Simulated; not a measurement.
A plane-wave DFT run (scalar-relativistic PAW potentials unless the input names others): input and command.

```yaml
crystal:
  lattice:
    - [0.0, 4.7012496029, 4.7012496029]
    - [4.7012496029, 0.0, 4.7012496029]
    - [4.7012496029, 4.7012496029, 0.0]
  atoms:
    - { symbol: Na, position: [0.75, 0.75, 0.75] }
    - { symbol: Na, position: [0.25, 0.25, 0.25] }
    - { symbol: Tl, position: [0.0, 0.0, 0.0] }
    - { symbol: Hg, position: [0.5, 0.5, 0.5] }
    - { symbol: F, position: [0.7369399388, 0.2630600612, 0.2630600612] }
    - { symbol: F, position: [0.2630600612, 0.2630600612, 0.7369399388] }
    - { symbol: F, position: [0.2630600612, 0.7369399388, 0.7369399388] }
    - { symbol: F, position: [0.2630600612, 0.7369399388, 0.2630600612] }
    - { symbol: F, position: [0.7369399388, 0.2630600612, 0.7369399388] }
    - { symbol: F, position: [0.7369399388, 0.7369399388, 0.2630600612] }
basis:
  ecutwfc: 420
kpoints:
  mp_grid: { grid: [8, 8, 8] }
hamiltonian:
  xc: pbe
scf:
  occupations: { method: gaussian, width: 0.1 }
  max_iter: 80
output:
  forces: true
  eigenvalues: true
  stress: true
total_charge: -4
```

```bash
dft run input.yaml --threads 2 --pin off --max-ram 2662MiB --backend cpu --events-out ev --progress --plain --runs-dir out
```

Abridged log:
```
Basis set: ecut = 420 eV, 4015 PW (Γ), exchange–correlation on 90×90×90 points (8 copies of the dense FFT grid, shifted against one another)
Bands: 59, of which v1, the nominal top of the filled ones, is band 49 counted from 1 (48 counted from 0)
Symmetry: 48 space group operations
k-points: 29 of 512
SCF iter   1: F=—  HF=-33078.984108 eV  |F-HF|=—  |Δ(HF+E_count)|=         —  Δρ=1.87e-1  dr2=9.76e1  ethr=1.77e-3  ⟨swp⟩=7.0  Hψ=6525  notcnv=0
SCF iter   2: F=—  HF=-33068.377870 eV  |F-HF|=—  |Δ(HF+E_count)|=    1.06e1  Δρ=1.05e-1  dr2=1.77e1  ethr=1.77e-3  ⟨swp⟩=4.0  Hψ=5201  notcnv=0  defer=96
SCF iter   3: F=—  HF=-33064.303259 eV  |F-HF|=—  |Δ(HF+E_count)|=    4.07e0  Δρ=5.05e-2  dr2=9.21e0  ethr=1.77e-3  ⟨swp⟩=4.2  Hψ=4627  notcnv=0  defer=147
SCF iter   4: F=—  HF=-33061.713029 eV  |F-HF|=—  |Δ(HF+E_count)|=    2.59e0  Δρ=1.02e-2  dr2=2.77e-1  ethr=1.77e-3  ⟨swp⟩=4.1  Hψ=3805  notcnv=0  defer=124
SCF iter   5: F=—  HF=-33061.807707 eV  |F-HF|=—  |Δ(HF+E_count)|=   9.47e-2  Δρ=6.36e-3  dr2=1.44e-1  ethr=2.85e-4  ⟨swp⟩=2.4  Hψ=3534  notcnv=0  defer=132
SCF iter   6: F=—  HF=-33061.773134 eV  |F-HF|=—  |Δ(HF+E_count)|=   3.46e-2  Δρ=1.90e-3  dr2=1.61e-2  ethr=1.48e-4  ⟨swp⟩=2.0  Hψ=2996  notcnv=0  defer=132
SCF iter   7: F=—  HF=-33061.770245 eV  |F-HF|=—  |Δ(HF+E_count)|=   2.89e-3  Δρ=5.97e-4  dr2=7.21e-4  ethr=1.66e-5  ⟨swp⟩=2.8  Hψ=2637  notcnv=0  defer=132
SCF iter   8: F=—  HF=-33061.770167 eV  |F-HF|=—  |Δ(HF+E_count)|=   7.77e-5  Δρ=1.39e-4  dr2=5.19e-5  ethr=7.44e-7  ⟨swp⟩=2.0  Hψ=2958  notcnv=0  defer=132
SCF iter   9: F=—  HF=-33061.770034 eV  |F-HF|=—  |Δ(HF+E_count)|=   1.33e-4  Δρ=6.00e-5  dr2=8.51e-6  ethr=5.35e-8  ⟨swp⟩=2.0  Hψ=2813  notcnv=0  defer=132
SCF iter  10: F=—  HF=-33061.770033 eV  |F-HF|=—  |Δ(HF+E_count)|=   8.79e-7  Δρ=1.00e-5  dr2=2.73e-7  ethr=8.77e-9  ⟨swp⟩=2.0  Hψ=2813  notcnv=0  defer=132
SCF iter  11: F=-33061.770033 eV  HF=-33061.770033 eV  |F-HF|=2.82e-9  |Δ(HF+E_count)|=   2.51e-8  Δρ=2.32e-6  dr2=1.36e-8  ethr=1.03e-10  ⟨swp⟩=11.8  Hψ=7611  notcnv=0
SCF 1 converged in 11 iterations: F = -33061.770033 eV  dr2 = 1.36e-8
SCF converged after 11 iterations
Free energy (F): -33061.770033 eV
Harris-Foulkes:  -33061.770033 eV  (|F-HF|=2.82e-9)
Internal energy: -33061.753011 eV  (E = F + TS)
E sigma→0 (E₀):  -33061.761522 eV
Entropy (-TS):   -0.017022 eV (-1.702 meV/atom)
Fermi energy:    6.033676 eV
--- Forces (eV/Å), atoms counted from 1 ---
  atom   1  Na     0.00000000     0.00000000     0.00000000
  atom   2  Na     0.00000000     0.00000000     0.00000000
  atom   3  Tl     0.00000000     0.00000000     0.00000000
  atom   4  Hg     0.00000000     0.00000000     0.00000000
  atom   5  F     -0.79671664     0.00000000     0.00000000
  atom   6  F      0.00000000     0.00000000    -0.79671664
  atom   7  F      0.79671664     0.00000000     0.00000000
  atom   8  F      0.00000000    -0.79671664     0.00000000
  atom   9  F      0.00000000     0.79671664     0.00000000
  atom  10  F      0.00000000     0.00000000     0.79671664
--- Stress (GPa, compression-positive) ---
        6.278021       0.000000       0.000000
        0.000000       6.278021       0.000000
        0.000000       0.000000       6.278021
  P = ⅓ Tr σ = 6.2780 GPa (62.780 kbar)
```

Task: What is wrong with this input?

Result: The fault is a net charge on a solid that should be neutral, 4 electrons a cell too many, offset by a uniform background, so that energy and pressure hang on that convention (total_charge: not typed → -4, the first being the value of the sound run). Setting it back cures it. The run converged all the same, with a total energy on another zero, pressure 6.28 GPa (with the neutralising background of the charged cell), largest force 0.797 eV/Å, no gap on the mesh, so convergence alone doesn't show that an input is right. A reference run from the same start on usual settings converged with pressure -1.28 GPa, largest force 0.787 eV/Å, no gap on the mesh.

Run times: of two timed runs behind this (inputs of 10 atoms), the shorter needed 18 s of wall time and the longer 24 s, on 2 threads (processor not recorded). For example: PBE single point, 18 s. The program was a development build.
